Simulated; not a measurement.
# Stiff and light: specific stiffness

A short materials screen. The pitch of a micro-beam scales with √(E/ρ), and the ratio of shear to bulk modulus hints at brittleness.

The yardstick is TiN. A doubly clamped beam 20 μm long and 100 nm thick, first flexural mode, no residual stress.

Data:

Methods, by column: K, G: PBEsol, elastic tensor, Hill average; density, volume per atom: PBEsol, relaxed cell.

Model: Pugh ratio k = G/K (over about 0.57 points to brittle, under it to ductile behaviour); E = 9KG/(3K + G); bar speed = √(E/ρ); f = 1.028 √(E/ρ) t/L², in MHz for km/s, nm and μm.

| crystal | K (GPa) | G (GPa) | density (g/cm³) | V (Å³/atom) | k = G/K | E (GPa) | bar speed (km/s) | beam frequency (MHz) |
|---|---|---|---|---|---|---|---|---|
| YN (rock salt) | 172 | 129 | 5.97 | 14.31 | 0.75 | 310 | 7.21 | 1.85 |
| LuN (rock salt) | 184 | 153 | 12.08 | 12.99 | 0.83 | 359.4 | 5.45 | 1.40 |
| TaC (rock salt) | 344 | 232 | 14.65 | 10.94 | 0.67 | 568.3 | 6.23 | 1.60 |
| TiC (rock salt) | 267 | 189 | 5.03 | 9.89 | 0.71 | 458.8 | 9.55 | 2.45 |
| TiN (rock salt), reference | 300 | 202 | 5.53 | 9.29 | 0.67 | 494.9 | 9.46 | 2.43 |
| Ge3N4 (Fd-3m) | 233 | 167 | 6.52 | 9.96 | 0.72 | 404.4 | 7.88 | 2.03 |

Runs started from generated or typed cells of the structure named: TaC; TiC; TiN; Ge3N4. YN started from a generated cell of the α-GeTe type and relaxed to rock salt. Not checked to be the ambient phase: LuN (rock salt). Over 15 meV/atom above the lowest phase of their formula at hand: Ge3N4 (50 meV/atom, PBEsol). Spin–orbit coupling is left out unless named.

Worked example:

For LuN (rock salt), step by step:

- k = 153/184 = 0.83
- E = 9 × 184 × 153/(3 × 184 + 153) = 359.4 GPa
- bar speed: √(359.4/12.08) = 5.45 km/s
- f = 1.028 × 5.45 × 100/20² = 1.40 MHz

Arithmetic for TiN:

1. k = 202/300 = 0.67
2. E = 9 × 300 × 202/(3 × 300 + 202) = 494.9 GPa
3. bar speed: √(494.9/5.53) = 9.46 km/s
4. f = 1.028 × 9.46 × 100/20² = 2.43 MHz

Result:

In order of beam frequency, highest first: TiC (2.45 ± 0.052) ≈ TiN (2.43 ± 0.052), Ge3N4 (2.03 ± 0.043), YN (1.85 ± 0.039), TaC (1.60 ± 0.034), LuN (rock salt) (1.40 ± 0.029). The ± follows from allowances picked for this note (K 5 %, G 5 %, density 1 %), carried to first order and added in quadrature; ≈ joins neighbours closer than their two ± added in quadrature. On this figure 0 of 5 candidates do clearly better than the reference.

K falls with volume per atom in these rows (rank correlation −0.66 over 6 rows). The usual reason: bulk modulus is bond energy per volume, so short bonds count steeply.

Caveats:

Polycrystal averages of solids that hold B, C, N, O or Si, with a universal anisotropy index under 0.8. Film stress and anchors shift real frequencies, and Pugh's ratio is a rule of thumb. Where several phases of a formula are at hand, those over 0.1 eV/atom above the lowest were not drawn (by r²SCAN where it compared them, else by the largest value; a layered or molecular lowest phase counts only with a dispersion term); other phases could lie lower still. Rows were sampled with a lean to familiar crystals, related or not, whatever their agreement with measurement; tables with many equal figures were not kept. Limits of the draw: G over 60 GPa and over half of K, three elements at most and B, C, N, O or Si among them, no carbonates, anisotropy index under 0.8; for moduli and speeds, an anisotropy index under 2.5, no layered crystals; no unfamiliar magnets, and cubic perovskites only if shown or known to be stable. As a rule kept out of such tables: 4f compounds, open-shell compounds run without a Hubbard term, cells found unstable in the tests at hand, cells close to a higher symmetry, and runs set to a pressure or over 12 % in volume from the crystal's fullest run.
